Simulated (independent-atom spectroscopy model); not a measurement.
Calculated: specular X-ray reflectivity by Parratt recursion with Névot-Croce roughness and Henke factors; no beam divergence or background; θ is the grazing angle of incidence, not 2θ. Photon energy 6930.3 eV (λ = 1.7890 Å).

Question: A film of Sc lies on GaN (density 6.15 g/cm³, roughness 0.37 nm). What thickness, density and surface roughness give this curve?

(θ (°), log₁₀ R): (0.100, -0.03), (0.150, -0.05), (0.200, -0.08), (0.250, -0.12), (0.300, -0.20), (0.350, -0.38), (0.400, -0.69), (0.450, -1.12), (0.500, -1.33), (0.550, -1.61), (0.600, -2.00), (0.650, -2.60), (0.700, -3.73), (0.750, -3.31), (0.800, -2.82), (0.850, -2.66), (0.900, -2.66), (0.950, -2.78), (1.000, -3.01), (1.050, -3.41), (1.100, -4.16), (1.150, -4.95), (1.200, -3.95), (1.250, -3.61), (1.300, -3.48), (1.350, -3.50), (1.400, -3.62), (1.450, -3.87), (1.500, -4.31), (1.550, -5.22), (1.600, -5.24), (1.650, -4.51), (1.700, -4.22), (1.750, -4.12), (1.800, -4.15), (1.850, -4.28), (1.900, -4.55), (1.950, -5.03), (2.000, -6.05), (2.050, -5.61), (2.100, -5.01), (2.150, -4.77), (2.200, -4.69), (2.250, -4.72), (2.300, -4.87), (2.350, -5.16), (2.400, -5.67), (2.450, -6.66), (2.500, -6.00), (2.550, -5.50), (2.600, -5.28), (2.650, -5.22), (2.700, -5.27), (2.750, -5.43), (2.800, -5.73), (2.850, -6.26), (2.900, -7.09), (2.950, -6.41), (3.000, -5.98), (3.050, -5.79)

Answer: The curve was made with thickness 11.5 nm, density 2.71 g/cm³ and roughness 0.41 nm. In a fit the fringe spacing fixes the thickness, the fringe contrast the density (the film is lighter than the substrate, whose critical angle can dominate), and the decay at high angle the roughness. Three successive clear minima on this grid, from 2° to 2.9°, give λ/(2Δsin θ) ≈ 11 nm without a refraction correction.
